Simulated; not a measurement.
Bulk modulus and its pressure derivative give the pressure that a small compression needs; a soft, simple solid makes a sensitive pressure gauge, a stiff one a good anvil or seat.

The yardstick is MgO. Hydrostatic compression by 3 % of the volume (V₀/V = 1.0309), no change of phase.

Levels of theory: B₀, B₀′: r²SCAN, Birch–Murnaghan fit of energy against volume; volume per atom: r²SCAN, relaxed cell.

Runs started from generated or typed cells of the structure named: MgO. Whether these are the forms stable at ambient conditions was not checked: Ba2CuO2Br (R-3m, hR6); Ba2CuO2Cl (R-3m, hR6); Sr2CuO2Br (R-3m, hR6). Spin–orbit coupling is left out unless named.

Model: linear estimate = B₀ × compression; P = (B₀/B₀′)[(V₀/V)^B₀′ − 1]; modulus under load = B₀ + B₀′P; relative pressure = P/P_ref.

```
crystal                     B₀ (GPa)  B₀′  V (Å³/atom)  linear estimate (GPa)  Murnaghan pressure (GPa)  modulus there (GPa)  pressure (relative)
--------------------------  --------  ---  -----------  ---------------------  ------------------------  -------------------  -------------------
Ba2CuO2Br (R-3m, hR6)           45.0  4.8        26.12                    1.4                     2.139                 55.3                 0.40
MgO (rock salt), reference       167  4.1         9.29                    5.0                     5.413                  189                 1.00
Ba2CuO2Cl (R-3m, hR6)           46.7  4.9        25.04                    1.4                     1.533                 54.2                 0.28
Sr2CuO2Br (R-3m, hR6)           53.0  4.8        22.27                    1.6                     1.737                 61.3                 0.32
```

Task: A slip was made in one value of «Murnaghan pressure (GPa)» and carried on. Locate it and redo the row.

Result: The row of Ba2CuO2Br (R-3m, hR6) shows 2.139. From its own inputs, P = (45.0/4.8) × (1.0309^4.8 − 1) = 1.475 GPa. Carried on: modulus there: 45.0 + 4.8 × 1.475 = 52.1 GPa; relative pressure: 1.475/5.413 = 0.27. The other rows agree with the rules.

With the correction: Ranking by relative pressure, highest first: MgO (1.00 ± 0.050), Sr2CuO2Br (R-3m, hR6) (0.32 ± 0.016), Ba2CuO2Cl (R-3m, hR6) (0.28 ± 0.014) ≈ Ba2CuO2Br (R-3m, hR6) (0.27 ± 0.014). The ± follows from allowances picked for this note (B₀ 5 %, B₀′ 0.4), carried to first order and added in quadrature, each row's own inputs moving alone; ≈ joins neighbours closer than their two ± added in quadrature.

B₀′ is the least certain number of such a fit, often by half a unit. Where several phases of a formula are at hand, those over 0.1 eV/atom above the lowest were not drawn (by r²SCAN where it compared them, else by the largest value; a layered or molecular lowest phase counts only with a dispersion term); other phases could lie lower still. Rows are perfect crystals in the structures named, stable or not; films, defects and interfaces will differ. Rows were sampled with a lean to familiar crystals, related or not, whatever their agreement with measurement; tables with many equal figures were not kept. Limits of the draw: no layered crystals, B₀′ of 2 to 8; no unfamiliar magnets, and cubic perovskites only if shown or known to be stable. As a rule kept out of such tables: 4f compounds, open-shell compounds run without a Hubbard term, cells found unstable in the tests at hand, cells close to a higher symmetry, and runs set to a pressure or over 12 % in volume from the crystal's fullest run.
